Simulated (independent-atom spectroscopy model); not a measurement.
Calculated: angle-resolved photoelectron peak ratio of a uniform film on a substrate, with effective attenuation lengths from TPP-2M inelastic mean free paths (nominal band gaps) corrected for elastic scattering by the single-scattering albedo, Dirac-Hartree-Slater cross sections, magic-angle geometry in the dipole approximation. Angles are from the surface normal. Film CuO (6.03 g/cm³) on MgO (3.58 g/cm³), photon energy 1253.6 eV, peaks Cu 2p3/2 (film) and Mg 2s (substrate).

Attenuation lengths: 0.633 nm for the film peak in the film, 1.77 nm for the substrate peak in the film and 2.41 nm in the substrate.

Problem. The model is R = R∞·[1 − exp(−d/(L_f cos θ))]/exp(−d/(L_s cos θ)), with L_f and L_s the lengths of the film and substrate peaks in the film, and R∞ = 6.753 the ratio of the two bulk signals. How thick is the film?

```
emission angle (°)  film/substrate ratio
                 0                  5.62
                10                  5.70
                20                  5.96
                30                  6.43
                40                  7.22
                45                  7.79
                50                  8.53
                55                  9.53
```

Solution. d = 0.58 nm. At normal emission 1 − exp(−d/L_f) = 0.600 and exp(−d/L_s) = 0.721, which gives R ≈ 5.62.
